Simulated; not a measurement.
**HfRu3: what symmetry allows forces and stress to be**

```
Hf Ru
1.0
     3.82729    0.00000    0.00000
     0.00000    4.06464    0.00000
     0.00000    0.00000    4.06464
Hf Ru
1 3
Cartesian
  0.0000 0.0000 0.0000
  1.8726 2.0323 0.0000
  1.9547 0.0000 2.0323
  0.0000 2.0323 2.0323
```

Theory: DFT PBEsol, scalar-relativistic, plane waves, PAW.

Settings: cutoff 420 eV, Γ-centred mesh 10×10×10 on the computed 4-atom cell, Gaussian smearing of 0.10 eV; no spin polarisation.

This distorted cell has space group P-4m2, with 8 operations.

Problem. Without a calculation: in which directions can each atom feel a force?

Solution. A force must be left unchanged by every operation that keeps its atom in place, so it lies in the space that those operations leave fixed. Atoms that the group maps onto each other feel forces of one size.
```json
{"atom": "Hf1", "site symmetry": "-4m2", "operations at the site": "8", "equivalent to atom": "1", "allowed force (Cartesian)": "none"}
{"atom": "Ru2", "site symmetry": "2mm.", "operations at the site": "4", "equivalent to atom": "2", "allowed force (Cartesian)": "along (1.00, 0.00, 0.00)"}
{"atom": "Ru3", "site symmetry": "2mm.", "operations at the site": "4", "equivalent to atom": "2", "allowed force (Cartesian)": "along (1.00, 0.00, 0.00)"}
{"atom": "Ru4", "site symmetry": "-4m2", "operations at the site": "8", "equivalent to atom": "4", "allowed force (Cartesian)": "none"}
```

That leaves 1 independent force component of 12. A relaxation in this cell that keeps the symmetry moves the atoms in these directions alone.

Problem. And the stress tensor?

Solution. It must be invariant under the point group, which leaves 2 independent components: yz, xz, xy vanish; yy = zz.

Problem. Do the computed values obey this?

Solution. Yes. Forces (eV/Å):
```
Hf1  0.000  0.000  0.000
Ru2  0.288  0.000  0.000
Ru3 -0.288  0.000  0.000
Ru4  0.000  0.000  0.000
```

Stress (GPa, compression positive, xx yy zz yz xz xy): -9.78 -15.30 -15.30 0.00 0.00 0.00. The program imposes the same operations on density, forces and stress, so this confirms the analysis and is no independent test of the calculation.

Spin–orbit coupling is left out, which can shift energies with elements as heavy as these.

Cost: the PBEsol single point behind this (4 atoms in its input) took 99 s of wall time on one thread (processor not recorded). Command: `dft run input.yaml --threads 1 --pin off --max-ram 1331MiB --backend cpu --events-out ev --progress --plain --runs-dir out`. The program was a development build.
